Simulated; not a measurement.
A comparison from first-principles data. When a metal or semiconductor film converts to its nitride, the product takes more or less room than the layer it consumed. Under 1 the scale is porous; far over 2 it tends to buckle or spall.

The reference row is β-Si3N4. A film 5 nm thick converts fully, free to grow only along its normal.

Where the numbers come from (unnamed code with an older set of its potentials): volume per atom: r²SCAN, relaxed cell; the element's atomic volume: r²SCAN, the element in its room-temperature structure; ΔH_f: r²SCAN, 0 K, against the elements in the same set-up, no fitted corrections.

Whether these are the forms stable at ambient conditions was not checked: Ta3N5 (Cmcm, oS32). Spin–orbit coupling is left out unless named. No other phase of the formula is at hand at the same level beside Ta3N5 (Cmcm, oS32). ΔH_f counts from the lowest computed solid of each element, oxygen or nitrogen as a molecular crystal: Al (Fm-3m), Ga (Cmce), Hf (P6_3/mmc), N (Pa-3), Si (Fd-3m), Ta (Im-3m), Y (P6_3/mmc).

```
crystal             V (Å³/atom)  atoms per host atom  V of the element (Å³/atom)  ΔH_f (eV/atom)
------------------  -----------  -------------------  --------------------------  --------------
Ta3N5 (Cmcm, oS32)        12.78                2.667                       18.05          −1.270
HfN (rock salt)           11.59                2.000                       22.35          −1.868
GaN (wurtzite)            11.37                2.000                       19.23          −0.644
β-Si3N4, reference        10.40                2.333                       20.17          −1.271
AlN (wurtzite)            10.40                2.000                       15.89          −1.622
YN (rock salt)            14.67                2.000                       33.50          −1.970
```

Definitions used: volume per host atom = V × atoms per host atom; ratio = product volume per host atom/element's volume; thickness = start × ratio.

Question: Compute product volume per host atom, Pilling–Bedworth ratio and final thickness for YN, showing the steps.

Answer: 
1. product volume per host atom: 14.67 × 2.000 = 29.340 Å³
2. Pilling–Bedworth ratio: 29.340/33.50 = 0.876
3. final thickness: 5 × 0.876 = 4.4 nm

Question: Which order results for Pilling–Bedworth ratio (lowest first)?

Answer: The same steps for every row:

```
crystal             product volume per host atom (Å³)  Pilling–Bedworth ratio  final thickness (nm)
------------------  ---------------------------------  ----------------------  --------------------
Ta3N5 (Cmcm, oS32)                             34.084                   1.888                   9.4
HfN (rock salt)                                23.180                   1.037                   5.2
GaN (wurtzite)                                 22.740                   1.183                   5.9
β-Si3N4, reference                             24.263                   1.203                   6.0
AlN (wurtzite)                                 20.800                   1.309                   6.5
YN (rock salt)                                 29.340                   0.876                   4.4
```

Ranking by Pilling–Bedworth ratio, lowest first: YN (0.876 ± 0.029), HfN (1.037 ± 0.034), GaN (1.183 ± 0.039) ≈ β-Si3N4 (1.203 ± 0.040), AlN (1.309 ± 0.043), Ta3N5 (Cmcm, oS32) (1.888 ± 0.063). The ± follows from allowances picked for this note (volume per atom 1 %, element's atomic volume 1 %, 3 % for the model), carried to first order and added in quadrature; ≈ joins neighbours closer than their two ± added in quadrature.

Question: How does Pilling–Bedworth ratio vary with the element's atomic volume across these crystals?

Answer: Pilling–Bedworth ratio falls with the element's atomic volume in these rows (rank correlation −0.89 over 6 rows). The usual reason: large electropositive atoms shrink sharply as ions, which leaves room for the anions.

Under 1: YN. From 1 to 2: Ta3N5 (Cmcm, oS32), HfN, GaN, β-Si3N4, AlN. Over 2: none.

Grown layers are often amorphous and less dense than these crystals (thermal SiO2 exceeds the quartz figure). Phases over 50 meV/atom above the lowest one at hand were not drawn (by r²SCAN where it compared them, else by the largest value; a layered or molecular lowest phase counts only with a dispersion term); other phases could lie lower still. The rows are a sample and no shortlist: familiar crystals first, some related and some not, whatever their agreement with measurement; tables with many equal figures were not kept. Limits of the draw: ΔH_f under −0.1 eV/atom, no layered crystals; for ΔH_f, runs without a dispersion term, no Mn, and elements whose lowest cell is their usual one. As a rule kept out of such tables: 4f compounds, open-shell compounds run without a Hubbard term, cells found unstable in the tests at hand, cells close to a higher symmetry, and runs set to a pressure or over 12 % in volume from the crystal's fullest run.
